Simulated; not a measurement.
# Guessed and relaxed cells of YF₇

Recipe of this trial structure of YF₇: species swapped into a database cell of LiPt7 (Fm-3m, No. 225), with Y on the Li sites and F on the Pt sites. Lengths were set from tabulated atomic sizes, so they are only a guess.

start:

Space group Fm-3m (No. 225). a = 7.376 Å, b = 7.376 Å, c = 7.376 Å, α = 90.00°, β = 90.00°, γ = 90.00°
```json
{"atom": "Y", "site": "4b", "symmetry": "m-3m", "x": "0.5000", "y": "0.0000", "z": "0.0000"}
{"atom": "F", "site": "4a", "symmetry": "m-3m", "x": "0.0000", "y": "0.0000", "z": "0.0000"}
{"atom": "F", "site": "24d", "symmetry": "m.mm", "x": "0.7500", "y": "0.0000", "z": "0.7500"}
```

Level of theory: DFT PBE, scalar-relativistic, plane waves, PAW. Cutoff 420 eV, Gaussian smearing, Γ-centred meshes. Cell and atoms relax first on a coarse mesh and then on a finer one. In between, the cell is made exact in the group found at 0.06 Å. In metals the finer mesh still leaves noise of several meV/atom or more. The steps can't lower the symmetry of their start.

end:

Space group Fm-3m (No. 225). a = 7.015 Å, b = 7.015 Å, c = 7.015 Å, α = 90.00°, β = 90.00°, γ = 90.00°
```
atom  site  symmetry       x       y       z
   Y    4b      m-3m  0.5000  0.0000  0.0000
   F    4a      m-3m  0.0000  0.0000  0.0000
   F   24d      m.mm  0.7500  0.0000  0.7500
```

The symmetry stays Fm-3m (No. 225). The volume per atom shrinks by 14.0 %, from 12.5 to 10.8 Å³. The shortest distance goes from 2.61 Å (Y–F and F–F) to 2.48 Å (Y–F and F–F).

```yaml
Volume_per_atom: 10.79 Å³
Density: 4.27 g/cm³
Formation_energy: −1.56 eV/atom
Gap_on_the_10×10×10_mesh_of_the_8-atom_cell: 0 eV (a metal)
Net_moment_per_atom: 0.50 μB
Moment_by_site: F 0.9, 0.5 (×6) μB
```

The zero of energy is the elements' standard structures at the same level (F₂ as a molecule); no fitted shifts are applied. Whether it is stable depends on the other phases of the system, which aren't compared here.

The last run used collinear spin and Gaussian smearing of 0.10 eV. The magnetic state reached may not be the lowest. Symmetry constrained the relaxation, so the result can be a saddle point. In all, the 3 runs took 99 s on 1 thread of Arm Neoverse V2, with other jobs on the host.
